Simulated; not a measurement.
(101) slab cut from the bulk of TlF, 15 Å of vacuum:

```
CELL_PARAMETERS angstrom
3.90535 0.00000 0.00000
-1.95268 3.38644 0.00000
0.00000 0.00000 27.76293
ATOMIC_POSITIONS crystal
F 0.66624 0.33249 0.27014
Tl 0.33249 0.66497 0.32761
F 0.99873 0.99746 0.38507
Tl 0.66497 0.32994 0.44254
F 0.33121 0.66243 0.50000
Tl 0.99746 0.99492 0.55746
F 0.66370 0.32740 0.61493
Tl 0.32994 0.65989 0.67239
F 0.99619 0.99237 0.72986
```

Method: DFT PBEsol, scalar-relativistic, plane waves, PAW. Cutoff 420 eV; k points 9×9×1 on the computed 9-atom cell (Γ-centred); Gaussian smearing, width 0.05 eV; no spin polarisation. A dipole correction removes the field between periodic images along c.

This base run converges in 14 iterations with a largest force of 1.692 eV/Å and a work function of 9.31 eV on the top face.

Settings are then changed, some of them on purpose to poor values; changes count from the base run. The slab isn't stoichiometric, so no surface energy is given.

(1) What does each change do? occupations methfessel-paxton 0.2 eV; n_extra_bands = 30; k mesh 1×9×1; k mesh 1×1×1; at most 2 SCF iterations; no dipole correction, vacuum of 5 Å.

Spin-orbit coupling is left out, which matters for the bands of heavy elements. Spin polarisation was left out, and a magnetic state may lie lower. The bulk is an insulator but this unreconstructed slab is metallic: the cut is polar, off stoichiometry or leaves dangling bonds, and a real surface would compensate by reconstruction, vacancies or adsorbates.

Results:

(1) 
```json
{"change": "occupations methfessel-paxton 0.2 eV", "outcome": "converged", "SCF iterations": "13", "ΔE at zero smearing (meV/atom)": "-0.8", "Δφ top (eV)": "-0.03", "largest force (eV/Å)": "1.658"}
{"change": "n_extra_bands = 30", "outcome": "converged", "SCF iterations": "14", "ΔE at zero smearing (meV/atom)": "0.0", "Δφ top (eV)": "0.00", "largest force (eV/Å)": "1.692"}
{"change": "k mesh 1×9×1", "outcome": "converged", "SCF iterations": "18", "ΔE at zero smearing (meV/atom)": "-130.1", "Δφ top (eV)": "0.00", "largest force (eV/Å)": "1.526"}
{"change": "k mesh 1×1×1", "outcome": "converged", "SCF iterations": "33", "ΔE at zero smearing (meV/atom)": "-295.5", "Δφ top (eV)": "-0.21", "largest force (eV/Å)": "1.104"}
{"change": "at most 2 SCF iterations", "outcome": "not converged", "SCF iterations": "2", "ΔE at zero smearing (meV/atom)": "", "Δφ top (eV)": "", "largest force (eV/Å)": ""}
{"change": "no dipole correction, vacuum of 5 Å", "outcome": "converged", "SCF iterations": "14", "ΔE at zero smearing (meV/atom)": "0.0", "Δφ top (eV)": "", "largest force (eV/Å)": "1.691"}
```

Cost: 8 timed runs behind this (inputs of 2 to 9 atoms; 1 unconverged or failed) lasted 4 to 44 s of wall time each (median 20 s), on 2 threads of Arm Neoverse V1. Of these: PBEsol cell relaxation (2 atoms), 18 s; PBEsol single point (6 runs, 9 atoms), 4 to 44 s each. Launch command: `dft run input.yaml --threads 2 --pin off --max-ram 5632MiB --backend cpu --events-out ev --progress --plain --runs-dir out`. Each time covers all that its run computed. The hosts were shared, and the program was a development build.
